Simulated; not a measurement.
WP4Si2:
```xyz
7
Lattice="3.4777 0.0000 0.0000 -1.7388 3.0118 0.0000 0.0000 0.0000 45.0000" Properties=species:S:1:pos:R:3 pbc="T T F"
P      0.0000     2.0078    17.8157
Si     1.7388     1.0039    18.8361
P      1.7388     1.0039    21.0786
W      0.0000     0.0000    22.5000
P      1.7388     1.0039    23.9214
Si     1.7388     1.0039    26.1639
P      0.0000     2.0078    27.1843
```
Free-standing layer in the xy plane with vacuum along z and no interaction between images.

Relaxed with PBE. Special points in fractions of this cell's reciprocal vectors: Γ (0.000, 0.000, 0.000); M (0.500, 0.000, 0.000); K (0.333, 0.333, 0.000).

Q: List the band energies nearest the valence-band maximum at these points for PBE with spin–orbit coupling (plane waves, PAW).

A: In eV from the valence-band maximum; about four levels below and three above (degenerate sets whole), none deeper than 8.9 eV; points with the same levels are listed once.

```csv
k,below,above
Γ,-1.37 -1.37 -0.57 -0.57,2.24 2.24 2.29 2.29
M,-1.47 -1.47 -1.26 -1.26,0.94 0.94 1.02 1.02
K,-2.19 -2.19 -0.44 0.00,0.28 0.29 1.13
```

Space group P-6m2 (MA2Z4 (prismatic core, outer Z over the empty site)-type). The layer was typed in or built on a layer type; whether it exists free-standing was not checked. The cell was relaxed with PBE under the symmetry of its start; its stability against distortions is not shown here. The run is not spin-polarised.

Potentials: the later of the program's two PAW sets.
